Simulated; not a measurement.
Task: Bulk modulus by a P(V) fit from PBEsol minus that from HSE06 (% of the latter), each on its own relaxed cell (plane waves, PAW; no spin–orbit coupling, no Hubbard U), over 14 phases of the class «transition-metal oxides»: what sign and size do you expect?

Result: Mean 2 %, median -2 %, mean absolute 6 %; eight in ten lie between -5 and 15 %, and 21 % are above zero.

Some cases that may be named, with their rank among the 14 from the lowest: WO2, P4_2/mnm (W on 2b, O on 4g) -6 % (rank 1); FeO, rock salt -5 % (rank 2); NbAgO3, cubic perovskite -3 % (rank 5); HfO2, fluorite -2 % (rank 7); Ag2O, Pn-3m (Ag on 4c, O on 2a) 21 % (rank 13); BaTiO3, P4mm (Ti on 1b, Ba on 1a, O on 1b, O on 2c) 30 % (rank 14).

The phases are those computed here (of each formula those with measured values and the lowest at some level), not a balanced benchmark, and neither functional is the truth. Pairs that end in unlike spin orders or unlike minima (c/a over 6 % apart, 30 % for weakly bound crystals), magnets with 4f shells, solids of gases and phases set aside for tests are left out.

1 of the phases carry moments, in the orders computed and without U.

Spin orders computed, not proven ground states: FeO, rock salt with PBEsol ferromagnetic; FeO, rock salt with HSE06 ferromagnetic. Not the usual ambient phase: HfO2, fluorite. Standing as an ambient phase not checked: WO2, P4_2/mnm (W on 2b, O on 4g); NbAgO3, cubic perovskite. Began spin-polarised and lost the moments: WO2, P4_2/mnm (W on 2b, O on 4g) with PBEsol; WO2, P4_2/mnm (W on 2b, O on 4g) with HSE06. Unstable at this level: NbAgO3, cubic perovskite with PBEsol; Ag2O, Pn-3m (Ag on 4c, O on 2a) with PBEsol. All cells were relaxed under the symmetry of their starts (and spin orders); stability against distortions was not tested throughout. Named crystals with no word on spin ran without spin polarisation. No Hubbard U is applied. Scalar-relativistic: spin–orbit coupling is off unless named, which matters more the heavier the elements.

Potentials: the later of the program's two PAW sets.

The program is a plane-wave DFT code.
